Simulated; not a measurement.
A run. Input:

Input:
```yaml
crystal:
  lattice:
    - [4.0143098014, 0.0, 0.0]
    - [0.0, 4.0143098014, 0.0]
    - [0.0, 0.0, 4.0143098014]
  atoms:
    - { symbol: Ga, position: [0.0, 0.0, 0.0] }
    - { symbol: Rh, position: [0.0, 0.5, 0.5] }
    - { symbol: Rh, position: [0.5, 0.0, 0.5] }
    - { symbol: Rh, position: [0.5, 0.5, 0.0] }
    - { symbol: C, position: [0.5, 0.5, 0.5] }
kpoints:
  mp_grid: { grid: [8, 8, 8] }
  band_path:
    path:
      - [[0.0, 0.0, 0.0], [0.0, 0.5, 0.0], [0.5, 0.5, 0.0], [0.0, 0.0, 0.0], [0.5, 0.5, 0.5], [0.0, 0.5, 0.0]]  # Γ-X-M-Γ-R-X
      - [[0.5, 0.5, 0.5], [0.5, 0.5, 0.0]]  # R-M
    npoints: 12
hamiltonian:
  xc: r2scan
  pseudopotentials: { paw: { folder: ./paw }, kind: paw_fr }
magnetization: { noncollinear: true, spin_orbit: true }
scf:
  n_extra_bands: 12
  convergence: { dr2_threshold: 0.0000000001 }
  occupations: { method: gaussian, width: 0.05 }
output: { eigenvalues: true }
```

Output (shortened):

```
Pseudopotentials: kind: paw_fr
Pseudopotential: Ga, paw, valence charge 13
Pseudopotential: Rh, paw, valence charge 17
Pseudopotential: C, paw, valence charge 4
Functional definition: r2SCAN
non-collinear run that drives no moment, with spin-orbit …
Crystal: 5 atoms, lattice volume = 64.689 Å³
Basis set: ecut = 500 eV, 1647 PW (Γ), exchange–correlation on 120×120×120 points (64 copies of the dense FFT grid, shifted against one another)
Bands: 80, of which v1, the nominal top of the filled ones, is band 68 counted from 1 (67 counted from 0)
Symmetry: 48 space group operations + 48 with time reversal
k-points: 35 of 512
Projection manifold: j_resolved (fully-relativistic pseudo-atomic orbitals)
PAW frozen core: Ga, regenerated for the run's functional
PAW frozen core: Rh, regenerated for the run's functional
PAW frozen core: C, regenerated for the run's functional
Initial density: superposition of atomic densities (chi_scale 0.1, normalization cell, long waves kept (reshape's long-wave potential 0.00 eV rms))
Initial wavefunctions: pseudopotential atomic-orbital guess
Eigensolver: davidson
Functional: x = r2scan, c = r2scan; τ floored in thin density (d = 2e-4 eV/Å³)
SCF iter   1: F=—  HF=-23267.693967 eV  |F-HF|=—  |Δ(HF+E_count)|=         —  Δρ=1.25e-1  dr2=1.07e1  dr2_τ=1.66e-1  dr2_m=0.00e0 (ungated)  ethr=3.10e-3  |M|=0.00e0 ∫|m|=0.00e0 μB  |m|>n=0.0e0 m-floor=0.0e0 τ_xc=0.0e0  β_m=0.30  ⟨swp⟩=6.5  Hψ=5888  notcnv=0  defer=12
all-band conjugate gradients solve this SCF's bands
preconditioner: auto → Kerker (q_TF=auto, 2.751 Å⁻¹)
spin=Noncollinear: Kerker preconditioning applied to the charge; magnetization (m_x, m_y, m_z) channels mix plain (no charge-response kernel on spin).
SCF iter   2: F=—  HF=-23265.826619 eV  |F-HF|=—  |Δ(HF+E_count)|=    1.87e0  Δρ=6.34e-2  dr2=2.36e0  dr2_τ=2.85e-2  dr2_m=0.00e0 (ungated)  ethr=3.10e-3  |M|=0.00e0 ∫|m|=0.00e0 μB  |m|>n=0.0e0 m-floor=0.0e0 τ_xc=0.0e0  β_m=0.43  ⟨swp⟩=2.0  Hψ=2303  notcnv=0  defer=158
preconditioner: auto → Resta (q_TF=auto, 2.751 Å⁻¹)
spin=Noncollinear: Resta preconditioning applied to the charge; magnetization (m_x, m_y, m_z) channels mix plain (no charge-response kernel on spin).
SCF iter   3: F=—  HF=-23265.402369 eV  |F-HF|=—  |Δ(HF+E_count)|=   4.24e-1  Δρ=1.92e-2  dr2=1.02e-1  dr2_τ=1.26e-3  dr2_m=0.00e0 (ungated)  ethr=3.10e-3  |M|=0.00e0 ∫|m|=0.00e0 μB  |m|>n=0.0e0 m-floor=0.0e0 τ_xc=0.0e0  β_m=0.66  ⟨swp⟩=2.0  Hψ=2055  notcnv=0  defer=154
SCF iter   4: F=—  HF=-23265.418648 eV  |F-HF|=—  |Δ(HF+E_count)|=   1.63e-2  Δρ=4.58e-3  dr2=1.09e-2  dr2_τ=4.11e-4  dr2_m=0.00e0 (ungated)  ethr=1.50e-4  |M|=0.00e0 ∫|m|=0.00e0 μB  |m|>n=0.0e0 m-floor=0.0e0 τ_xc=0.0e0  β_m=0.63  ⟨swp⟩=2.0  Hψ=2424  notcnv=0  defer=192
SCF iter   5: F=—  HF=-23265.418445 eV  |F-HF|=—  |Δ(HF+E_count)|=   2.03e-4  Δρ=1.47e-3  dr2=9.67e-4  dr2_τ=3.10e-5  dr2_m=0.00e0 (ungated)  ethr=1.60e-5  |M|=0.00e0 ∫|m|=0.00e0 μB  |m|>n=0.0e0 m-floor=0.0e0 τ_xc=0.0e0  β_m=0.78  ⟨swp⟩=2.0  Hψ=2093  notcnv=0  defer=192
SCF iter   6: F=—  HF=-23265.419071 eV  |F-HF|=—  |Δ(HF+E_count)|=   6.25e-4  Δρ=6.50e-4  dr2=2.23e-4  dr2_τ=3.10e-6  dr2_m=0.00e0 (ungated)  ethr=1.42e-6  |M|=0.00e0 ∫|m|=0.00e0 μB  |m|>n=0.0e0 m-floor=0.0e0 τ_xc=0.0e0  β_m=0.76  ⟨swp⟩=2.0  Hψ=2054  notcnv=0  defer=192
SCF iter   7: F=—  HF=-23265.419109 eV  |F-HF|=—  |Δ(HF+E_count)|=   3.84e-5  Δρ=2.32e-4  dr2=3.96e-5  dr2_τ=5.44e-7  dr2_m=0.00e0 (ungated)  ethr=3.28e-7  |M|=0.00e0 ∫|m|=0.00e0 μB  |m|>n=0.0e0 m-floor=0.0e0 τ_xc=0.0e0  β_m=0.88  ⟨swp⟩=2.0  Hψ=1906  notcnv=0  defer=192
SCF iter   8: F=—  HF=-23265.419133 eV  |F-HF|=—  |Δ(HF+E_count)|=   2.37e-5  Δρ=8.32e-5  dr2=4.43e-6  dr2_τ=1.91e-8  dr2_m=0.00e0 (ungated)  ethr=5.83e-8  |M|=0.00e0 ∫|m|=0.00e0 μB  |m|>n=0.0e0 m-floor=0.0e0 τ_xc=0.0e0  β_m=0.94  ⟨swp⟩=2.0  Hψ=2076  notcnv=0  defer=192
SCF iter  12: F=-23265.419142 eV  HF=-23265.419142 eV  |F-HF|=1.82e-11  |Δ(HF+E_count)|=   2.75e-9  Δρ=3.10e-7  dr2=4.27e-11  dr2_τ=7.55e-13  dr2_m=0.00e0 (ungated)  ethr=1.00e-12  |M|=0.00e0 ∫|m|=0.00e0 μB  |m|>n=0.0e0 m-floor=0.0e0 τ_xc=0.0e0  ⟨swp⟩=7.6  Hψ=5572  notcnv=0
SCF 1 converged in 12 iterations: F = -23265.419142 eV  dr2 = 4.27e-11
NSCF: frozen V_eff on 74 k-points
SCF converged after 12 iterations
Magnetization: |M| = 0.0000 μB,  M = (+0.0000, +0.0000, +0.0000) μB
Absolute magnetization: 0.0000 μB (∫|m|)
  site 0: m = (+0.0000, +0.0000, +0.0000) μB, |m| = 0.0000 μB  (R = 1.17 Å)
  site 1: m = (+0.0000, +0.0000, +0.0000) μB, |m| = 0.0000 μB  (R = 0.83 Å)
  site 2: m = (+0.0000, +0.0000, +0.0000) μB, |m| = 0.0000 μB  (R = 0.83 Å)
  site 3: m = (+0.0000, +0.0000, +0.0000) μB, |m| = 0.0000 μB  (R = 0.83 Å)
  site 4: m = (+0.0000, +0.0000, +0.0000) μB, |m| = 0.0000 μB  (R = 0.83 Å)
Free energy (F): -23265.419142 eV
Harris-Foulkes:  -23265.419142 eV  (|F-HF|=1.82e-11)
Internal energy: -23265.417738 eV  (E = F + TS)
E sigma→0 (E₀):  -23265.418440 eV
Entropy (-TS):   -0.001403 eV (-0.281 meV/atom)
Fermi energy:    18.512327 eV
--- Per-component energies (eV) ---
  E_band       = -406.504023
  E_kinetic    = 1811.850842
  E_local      = -6170.184015  (includes V_loc(G=0)·N_el)
  E_nonlocal   = 833.926765
  E_hartree    = 2672.438679
  E_xc         = -687.560848
  E_vxc        = -970.856648  (∫ρ·V_xc dr)
  E_paw        = -12953.896445  (= ΣΔE_a)
  E_vpaw       = -1322.027652  (= ΣTr[D̂ρ^β])
  E_aug_tail   = -0.000483  (compensation charges beyond the density's cutoff)
  E_vtau       = 65.909697  (kinetic-family band-sum trace: ∫τ·v_τ [+ j·A + Jᵃ·Aᵃ] dr)
  E_ewald      = -8770.218483
  E_core_change = -1.773750  (= ΣΔE_core)
  E_smearing   = -0.001403  (= −TS)
  E_closure    = 0.000000  (closes the sum)
  Σ components = -23265.419142   (vs F -23265.419142, Δ=0.00e0)
  [band-id]    e_kinetic+e_local+e_nonlocal+2·e_hartree+e_vxc+e_vpaw+e_augmentation_tail+e_vtau = -406.504137   (vs E_band -406.504023, Δ=-1.14e-4)
--- Band table (eV; the first three rows and the last of 35) ---
  k-point 0: bands = ["-62.5509", "-62.5509", "-62.4846", "-62.4846", "-62.4846", "-62.4846", "-32.3947", "-32.3947", "-32.3947", "-32.3947", "-32.2069", "-32.2069", "-28.8599", "-28.8599", "-28.6128", "-28.6128", "-28.6128", "-28.6128", "-28.2405", "-28.2405", "-28.2405", "-28.2405", "-28.2334", "-28.2334", "2.3736", "2.3736", "2.3736", "2.3736", "2.8307", "2.8307", "2.8307", "2.8307", "2.8363", "2.8363", "3.0966", "3.0966", "9.0597", "9.0597", "13.2310", "13.2310", "13.2310", "13.2310", "13.2435", "13.2435", "14.0463", "14.0463", "14.0463", "14.0463", "14.9394", "14.9394", "14.9394", "14.9394", "15.1325", "15.1325", "16.4968", "16.4968", "16.4968", "16.4968", "16.6926", "16.6926", "16.7100", "16.7100", "16.7100", "16.7100", "18.3773", "18.3773", "18.5384", "18.5384", "18.5520", "18.5520", "18.5520", "18.5520", "20.2932", "20.2932", "20.5544", "20.5544", "20.5544", "20.5544", "21.6801", "21.6801"]
  k-point 1: bands = ["-62.5486", "-62.5486", "-62.4869", "-62.4869", "-62.4846", "-62.4846", "-32.3946", "-32.3946", "-32.3884", "-32.3884", "-32.2133", "-32.2133", "-28.8509", "-28.8509", "-28.6190", "-28.6190", "-28.6101", "-28.6101", "-28.2449", "-28.2449", "-28.2427", "-28.2427", "-28.2347", "-28.2347", "2.3749", "2.3749", "2.3766", "2.3766", "2.8322", "2.8322", "2.8347", "2.8347", "2.8377", "2.8377", "3.2195", "3.2195", "9.1962", "9.1962", "13.2105", "13.2105", "13.2172", "13.2172", "13.2706", "13.2706", "13.8456", "13.8456", "14.1771", "14.1771", "14.1789", "14.1789", "14.7829", "14.7829", "14.9037", "14.9037", "16.4677", "16.4677", "16.5089", "16.5089", "16.6579", "16.6579", "16.7218", "16.7218", "16.9090", "16.9090", "18.4072", "18.4072", "18.4393", "18.4393", "18.5971", "18.5971", "18.6450", "18.6450", "20.1927", "20.1927", "20.7284", "20.7284", "20.8746", "20.8746", "22.2589", "22.2589"]
  k-point 2: bands = ["-62.5424", "-62.5424", "-62.4931", "-62.4931", "-62.4846", "-62.4846", "-32.3944", "-32.3944", "-32.3707", "-32.3707", "-32.2311", "-32.2311", "-28.8264", "-28.8264", "-28.6368", "-28.6368", "-28.6034", "-28.6034", "-28.2554", "-28.2554", "-28.2498", "-28.2498", "-28.2363", "-28.2363", "2.3780", "2.3780", "2.3837", "2.3837", "2.8357", "2.8357", "2.8414", "2.8414", "2.8441", "2.8441", "3.5464", "3.5464", "9.5686", "9.5686", "12.5528", "12.5528", "13.1738", "13.1738", "13.1890", "13.1890", "13.3601", "13.3601", "13.6970", "13.6970", "14.4324", "14.4324", "14.5403", "14.5403", "14.5691", "14.5691", "16.3398", "16.3398", "16.3613", "16.3613", "16.5843", "16.5843", "16.6763", "16.6763", "16.7321", "16.7321", "18.0420", "18.0420", "18.4816", "18.4816", "18.8190", "18.8190", "18.8867", "18.8867", "20.4530", "20.4530", "21.5700", "21.5700", "21.7013", "21.7013", "22.7409", "22.7409"]
  k-point 34: bands = ["-62.5066", "-62.5066", "-62.5066", "-62.5066", "-62.5066", "-62.5066", "-32.3934", "-32.3934", "-32.3118", "-32.3118", "-32.3118", "-32.3118", "-28.8173", "-28.8173", "-28.6108", "-28.6108", "-28.6108", "-28.6108", "-28.4102", "-28.4102", "-28.1749", "-28.1749", "-28.1749", "-28.1749", "2.3834", "2.3834", "2.3834", "2.3834", "2.8236", "2.8236", "2.8566", "2.8566", "2.8566", "2.8566", "6.6573", "6.6573", "9.6825", "9.6825", "9.6825", "9.6825", "9.7602", "9.7602", "10.5532", "10.5532", "15.0782", "15.0782", "15.1434", "15.1434", "15.1434", "15.1434", "15.3986", "15.3986", "15.3986", "15.3986", "15.4175", "15.4175", "16.4349", "16.4349", "16.4349", "16.4349", "16.5115", "16.5115", "17.1834", "17.1834", "17.1834", "17.1834", "18.2058", "18.2058", "18.3553", "18.3553", "18.3553", "18.3553", "19.9137", "19.9137", "21.7407", "21.7407", "21.7407", "21.7407", "21.8277", "21.8277"]
  band table: 80 of 80 bands, residual norms ≤ 1.0e-3 eV
```

Cost: very roughly 2.7 core-minutes on shared cores.

Space group Pm-3m (anti-perovskite). The start of the workflow was typed in or built on a structure type; neither database checked (COD, Materials Project) lists it. Its standing as an ambient phase is unchecked. The r²SCAN relaxation kept the symmetry of its start; whether a distortion lowers the energy is not shown. The run is not spin-polarised.

Potentials: the earlier of the program's two PAW sets. The files were generated under PBE; for other functionals the program regenerates the frozen cores, and for LDA and PBEsol the local potential too.

The program is a plane-wave DFT code.
